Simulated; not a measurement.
Relaxed hypothetical Al$_{2}$O$_{3}$ (space group Amm2):

```xyz
5
Lattice="2.8227 0.0000 0.0000 0.0000 2.6630 4.1524 0.0000 -2.6630 4.1524" Properties=species:S:1:pos:R:3 pbc="T T T"
Al     0.0000     0.0000     0.7330
Al     1.4113     0.0000     6.1719
O      1.4113    -1.4711     5.2238
O      1.4113     1.4711     5.2238
O      0.0000     0.0000     7.2170
```

The atoms are displaced by Q × the pattern below (from a DFPT mode at Γ, largest move 1; Q in Å), at fixed cell.

| atom | x | y | z |
|---|---|---|---|
| Al1 | 0.000 | -0.327 | 0.000 |
| Al2 | 0.000 | -0.367 | 0.000 |
| O3 | 0.000 | 0.085 | -0.532 |
| O4 | 0.000 | 0.085 | 0.532 |
| O5 | 0.000 | 1.000 | 0.000 |

These are PBEsol (plane waves to 420 eV, PAW, scalar-relativistic) values and carry that method's errors. k mesh 12×8×8 (Γ-centred), Fermi-Dirac smearing 0.05 eV. E stands for the smeared free energy. Al2O3 was placed on the given prototype; in this space group it isn't among the measured cells at hand, so it is a hypothetical phase, unless it forms under other conditions; the measured ambient cells at hand have space group No. 167. Al2O3 was relaxed with its symmetry unable to fall. The relaxation of Al2O3 began in Cc and ended in this group. The zero of ΔE is the undisplaced structure.

```csv
Q (Å),ΔE (meV/cell)
-0.280,711
-0.187,311
-0.093,77
0.000,0
0.093,77
0.187,311
0.280,711
```

Task: Which DFPT wavenumber at Γ belongs to this mode?
A. 862 cm⁻¹
B. 322 cm⁻¹
C. 388 cm⁻¹
D. 243 cm⁻¹

Result: C, 388 cm⁻¹. The curvature of the scan gives 388 cm⁻¹

(A displaced cell: forces are minus the slopes of the energy, force constants its curvatures, and phonons follow from these.)
